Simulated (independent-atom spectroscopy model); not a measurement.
**X-ray reflectivity of Ga₂O₃ / GaAs**

Simulated: specular X-ray reflectivity by Parratt recursion with Névot-Croce roughness and Henke factors; no beam divergence or background; θ is the grazing angle of incidence, not 2θ. Photon energy 8047.8 eV; layers from the top.

```csv
layer,density (g/cm³),thickness (nm),roughness of its top (nm)
Ga₂O₃,5.84,2.74,0.61
GaAs,5.32,substrate,0.13
```

(θ (°), log₁₀ R): (0.100, -0.01), (0.150, -0.01), (0.200, -0.02), (0.250, -0.03), (0.300, -0.09), (0.350, -0.84), (0.400, -1.23), (0.450, -1.51), (0.500, -1.74), (0.550, -1.94), (0.600, -2.12), (0.650, -2.28), (0.700, -2.43), (0.750, -2.57), (0.800, -2.71), (0.850, -2.85), (0.900, -2.99), (0.950, -3.12), (1.000, -3.25), (1.050, -3.39), (1.100, -3.53), (1.150, -3.67), (1.200, -3.81), (1.250, -3.96), (1.300, -4.11), (1.350, -4.27), (1.400, -4.43), (1.450, -4.60), (1.500, -4.76), (1.550, -4.92), (1.600, -5.07), (1.650, -5.21), (1.700, -5.31), (1.750, -5.39), (1.800, -5.45), (1.850, -5.48), (1.900, -5.50), (1.950, -5.52), (2.000, -5.53), (2.050, -5.56), (2.100, -5.59), (2.150, -5.62), (2.200, -5.66), (2.250, -5.71), (2.300, -5.77), (2.350, -5.83), (2.400, -5.90), (2.450, -5.98), (2.500, -6.06), (2.550, -6.15)

The reflectivity stays below one half from 0.35° on. Away from its ends the grid shows no minima deeper than 0.02 in log₁₀ R, and log₁₀ R is -6.2 at 2.55°.
